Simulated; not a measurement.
NbZnSn: settings compared

The input file (plane waves):

```yaml
crystal:
  lattice:
    - [4.369497, 0.0, 0.0]
    - [-2.184749, 3.784097, 0.0]
    - [0.0, 0.0, 7.160156]
  atoms:
    - { symbol: Nb, position: [0.0, 0.0, 0.247] }
    - { symbol: Nb, position: [0.0, 0.0, 0.747] }
    - { symbol: Zn, position: [0.3333, 0.6667, 0.0518] }
    - { symbol: Zn, position: [0.6666, 0.3333, 0.5518] }
    - { symbol: Sn, position: [0.3333, 0.6667, 0.467] }
    - { symbol: Sn, position: [0.6666, 0.3333, 0.967] }
  symmetry: { tolerance: 0.0003 }
kpoints:
  mp_grid: { grid: [5, 5, 3], shift: [0, 0, 0] }
magnetization:
  spin_polarized: false
scf:
  occupations: { method: fermi_dirac }
hamiltonian:
  pseudopotentials: { kind: paw }
  xc: r2scan
basis:
  ecutwfc: 500
output:
  forces: true
  stress: true
  eigenvalues: true
relax:
  max_steps: 40
  cell: {}
```

Run with:

```bash
dft run input.yaml --threads 1 --pin off --max-ram 2560MiB --backend cpu --events-out ev --progress --plain --runs-dir out
```

Origin of the cell: a known structure type with other elements, at an estimated volume, so it need not be a known compound.

The smearing width isn't typed, so it takes its default of 0.1 eV.

Output of this run (shortened):

```
Warning: the atoms were moved onto the symmetric positions of the space group found under crystal.symmetry.tolerance 3.0e-4 (fractional; no operation is sought that the atoms, as they stand i […]
Pseudopotentials: kind: paw
Pseudopotential: Nb, paw, valence charge 13, recommended cutoff 500 eV (meta_gga), Nb.paw
Pseudopotential: Zn, paw, valence charge 12, recommended cutoff 500 eV (meta_gga), Zn.paw
Pseudopotential: Sn, paw, valence charge 14, recommended cutoff 500 eV (meta_gga), Sn.paw
Functional definition: r2SCAN
  exchange = r2scan_x(k0 = k0, k1 = k1, a1 = a1)
  correlation = r2scan_c
Crystal: 6 atoms, lattice volume = 118.390 Å³
Basis set: ecut = 500 eV, 2997 PW (Γ), exchange–correlation on 128×128×216 points (64 copies of the dense FFT grid, shifted against one another)
Bands: 47, of which v1, the nominal top of the filled ones, is band 39 counted from 1 (38 counted from 0)
[… 12 lines left out …]
Initial density: superposition of atomic densities (neutral atoms: chi_scale 0, normalization atom), corrected by the library's trained network
Functional: x = r2scan, c = r2scan; τ floored in thin density (d = 2e-4 eV/Å³)
SCF iter   1: F=—  HF=-27854.217806 eV  Δρ=1.40e-2  dr2=1.58e-1  dr2_τ=2.59e-2
SCF iter   2: F=—  HF=-27854.210822 eV  Δρ=4.64e-3  dr2=1.06e-2  dr2_τ=2.02e-3
SCF iter   3: F=—  HF=-27854.209035 eV  Δρ=3.86e-3  dr2=9.74e-3  dr2_τ=2.16e-4
SCF iter   4: F=—  HF=-27854.210271 eV  Δρ=1.30e-3  dr2=1.47e-3  dr2_τ=7.29e-5
SCF iter   5: F=—  HF=-27854.211016 eV  Δρ=4.81e-4  dr2=2.20e-4  dr2_τ=5.22e-6
SCF iter   6: F=—  HF=-27854.211217 eV  Δρ=1.15e-4  dr2=1.60e-5  dr2_τ=3.48e-7
SCF iter   7: F=—  HF=-27854.211239 eV  Δρ=4.23e-5  dr2=2.71e-6  dr2_τ=2.47e-8
SCF iter   8: F=—  HF=-27854.211242 eV  Δρ=1.60e-5  dr2=4.19e-7  dr2_τ=5.50e-9
SCF iter   9: F=-27854.211243 eV  HF=-27854.211243 eV  Δρ=7.43e-6  dr2=7.83e-8  dr2_τ=7.65e-10
relax step   1: F+E_penalty+E_count = -27854.211243 eV  Δ(F+E_penalty+E_count) = +0.000e0 eV  max|allowed force component| = 2.424e-1 eV/Å  Δτ_max = 0.0000 Å  P = -6.135 GPa  Ω = 118.390 Å³ […]
relax step   2: F+E_penalty+E_count = -27854.358536 eV  Δ(F+E_penalty+E_count) = -1.473e-1 eV  max|allowed force component| = 2.648e-1 eV/Å  Δτ_max = 0.0349 Å  P = +3.892 GPa  Ω = 108.031 Å³ […]
relax step   3: F+E_penalty+E_count = -27854.448350 eV  Δ(F+E_penalty+E_count) = -8.981e-2 eV  max|allowed force component| = 1.087e-1 eV/Å  Δτ_max = 0.0455 Å  P = +0.246 GPa  Ω = 110.503 Å³ […]
relax step   4: F+E_penalty+E_count = -27854.820337 eV  Δ(F+E_penalty+E_count) = -3.720e-1 eV  max|allowed force component| = 1.484e-1 eV/Å  Δτ_max = 0.0949 Å  P = -1.755 GPa  Ω = 110.655 Å³ […]
relax step   5: F+E_penalty+E_count = -27855.303049 eV  Δ(F+E_penalty+E_count) = -4.827e-1 eV  max|allowed force component| = 3.342e-1 eV/Å  Δτ_max = 0.1072 Å  P = -2.834 GPa  Ω = 110.631 Å³ […]
relax step   6: F+E_penalty+E_count = -27855.627014 eV  Δ(F+E_penalty+E_count) = -3.240e-1 eV  max|allowed force component| = 4.564e-1 eV/Å  Δτ_max = 0.0666 Å  P = +0.262 GPa  Ω = 107.565 Å³ […]
relax step   7: F+E_penalty+E_count = -27855.714973 eV  Δ(F+E_penalty+E_count) = -8.796e-2 eV  max|allowed force component| = 1.658e-2 eV/Å  Δτ_max = 0.1221 Å  P = +0.082 GPa  Ω = 107.503 Å³ […]
relax step   8: F+E_penalty+E_count = -27855.715129 eV  Δ(F+E_penalty+E_count) = -1.565e-4 eV  max|allowed force component| = 9.415e-4 eV/Å  Δτ_max = 0.0043 Å  P = +0.006 GPa  Ω = 107.549 Å³ […]
relax step   9: F+E_penalty+E_count = -27855.716191 eV  Δ(F+E_penalty+E_count) = -1.061e-3 eV  max|allowed force component| = 8.795e-4 eV/Å  Δτ_max = 0.0000 Å  P = +0.020 GPa  Ω = 107.549 Å³  stress off target by 4.81e-2 GPa […]
SCF 9 converged in 8 iterations: F = -27855.716191 eV  dr2 = 2.26e-11
basis re-selected at this cell: Δ(F+E_penalty+E_count) = -1.061e-3 eV, ΔP = +0.013 GPa vs the last step (what re-selecting the basis moved, of the pressure what is left beyond the Pulay corre […]
SCF converged after 8 iterations
Free energy (F): -27855.716191 eV
Harris-Foulkes:  -27855.716191 eV  (|F-HF|=1.09e-11)
Internal energy: -27855.633431 eV  (E = F + TS)
E sigma→0 (E₀):  -27855.674811 eV
Entropy (-TS):   -0.082759 eV (-13.793 meV/atom)
Fermi energy:    15.033197 eV
--- Per-component energies (eV) ---
  E_band       = -122.113011
  E_kinetic    = 1424.817295
  E_local      = -5727.963892  (includes V_loc(G=0)·N_el)
  E_nonlocal   = 1404.365329
  E_hartree    = 2641.022639
  E_xc         = -1337.126578
  E_vxc        = -791.526787  (∫ρ·V_xc dr)
  E_paw        = -18198.872196  (= ΣΔE_a)
  E_vpaw       = -1763.135034  (= ΣTr[D̂ρ^β])
  E_aug_tail   = -0.000114  (compensation charges beyond the density's cutoff)
  E_vtau       = 49.285016  (kinetic-family band-sum trace: ∫τ·v_τ [+ j·A + Jᵃ·Aᵃ] dr)
  E_ewald      = -8062.596454
  E_core_change = 0.720541  (= ΣΔE_core)
  E_smearing   = -0.082759  (= −TS)
  Σ components = -27855.716191   (vs F -27855.716191, Δ=0.00e0)
--- Forces (eV/Å), atoms counted from 1 ---
  atom   1  Nb     0.000000     0.000000    -0.000202
  atom   2  Nb    -0.000000     0.000000    -0.000202
  atom   3  Zn    -0.000000     0.000000    -0.000678
  atom   4  Zn     0.000000    -0.000000    -0.000678
  atom   5  Sn    -0.000000     0.000000     0.000879
  atom   6  Sn     0.000000    -0.000000     0.000879
  max |Σ_I F_I| component: 3.02e-6 eV/Å
--- Stress (GPa, compression-positive) ---
        0.048149       0.000000      -0.000000
        0.000000       0.048149      -0.000000
       -0.000000      -0.000000      -0.036844
  P = ⅓ Tr σ = 0.0198 GPa (0.198 kbar)
--- Relaxed structure (8 steps of the walk, 8 accepted, 1 SCFs on fresh bases) ---
  F+E_penalty+E_count = -27855.716191 eV   max|allowed force component| = 8.795e-4 eV/Å   (the final SCF, on the basis selected at the relaxed cell)
  cell:  # Å, volume = 107.5494 Å³
    - [4.703589, 3.107e-7, 7.172e-19]
    - [-2.351795, 4.073427, -1.049e-17]
    - [1.175e-18, -1.917e-17, 5.613308]
  atoms:
    - { symbol: Nb, position: [-1.835e-17, 2.895e-19, 0.255269] }
    - { symbol: Nb, position: [-1.835e-17, 2.895e-19, 0.755269] }
    - { symbol: Zn, position: [0.333333, 0.666667, 0.005284] }
    - { symbol: Zn, position: [0.666667, 0.333333, 0.505284] }
    - { symbol: Sn, position: [0.333333, 0.666667, 0.505247] }
    - { symbol: Sn, position: [0.666667, 0.333333, 1.005247] }
```

The same input was run again with these changes:

1. `scf.mixing.algorithm` default → msr1; `scf.mixing.beta` default → 0.7
2. `scf.n_extra_bands` default → 16
3. `kpoints.mp_grid.shift` [0, 0, 0] → [0.5, 0.5, 0.5]
4. `hamiltonian.hubbard` default → { sites: [{ species: Nb, l: d, u_eff: 40.0 }] }; `scf.max_iter` default → 75

```
 run        end  SCF iterations  volume (Å³/atom)  max force component (eV/Å)  moment (μB)  ΔE(σ→0) (meV/atom)
base  converged              72             17.92                       0.001            –                   0
   1  converged              68             17.92                       0.001            –                0.00
   2  converged              73             17.92                       0.001            –                0.00
   3  converged             111             17.96                       0.001            –               25.26
   4  converged             198             37.08                       0.001            –                   –
```

Energies are compared only where functional, datasets, charge and starting cell are the same.

Not properties of the system: run 4 (an enormous U).

Caveats of the base run: no moments, though an odd count or open d shells may carry them; the k mesh is coarse if the cell is a metal; the relaxation held the start's symmetry, so the end may be a saddle point.

Run 3: the k mesh keeps only part of the crystal's symmetry.

The base run ran for 76 s on 1 thread of Intel(R) Xeon(R) 6975P-C (Granite Rapids) (shared host), peak memory 0.72 GiB, from the program's own first density.
